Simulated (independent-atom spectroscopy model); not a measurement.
## X-ray reflectivity of Pd / Si

Simulated: specular X-ray reflectivity by Parratt recursion with Névot-Croce roughness and Henke factors; no beam divergence or background; θ is the grazing angle of incidence, not 2θ. Photon energy 8047.8 eV; layers from the top.

| layer | density (g/cm³) | thickness (nm) | roughness of its top (nm) |
| --- | --- | --- | --- |
| Pd | 10.23 | 2.2 | 0.26 |
| Si | 2.33 | substrate | 0.71 |

```tsv
θ (°)	log₁₀ R
0.1	-0.02
0.15	-0.04
0.2	-0.07
0.25	-0.42
0.3	-0.66
0.35	-0.83
0.4	-0.98
0.45	-1.11
0.5	-1.24
0.55	-1.35
0.6	-1.46
0.65	-1.57
0.7	-1.67
0.75	-1.77
0.8	-1.88
0.85	-1.98
0.9	-2.08
0.95	-2.18
1	-2.29
1.05	-2.39
1.1	-2.49
1.15	-2.60
1.2	-2.71
1.25	-2.82
1.3	-2.93
1.35	-3.04
1.4	-3.15
1.45	-3.26
1.5	-3.37
1.55	-3.48
1.6	-3.58
1.65	-3.68
1.7	-3.77
1.75	-3.86
1.8	-3.94
1.85	-4.02
1.9	-4.08
1.95	-4.14
2	-4.19
2.05	-4.24
```

The reflectivity stays below one half from 0.25° on. Away from its ends the grid shows no minima deeper than 0.02 in log₁₀ R, and log₁₀ R is -4.2 at 2.05°.
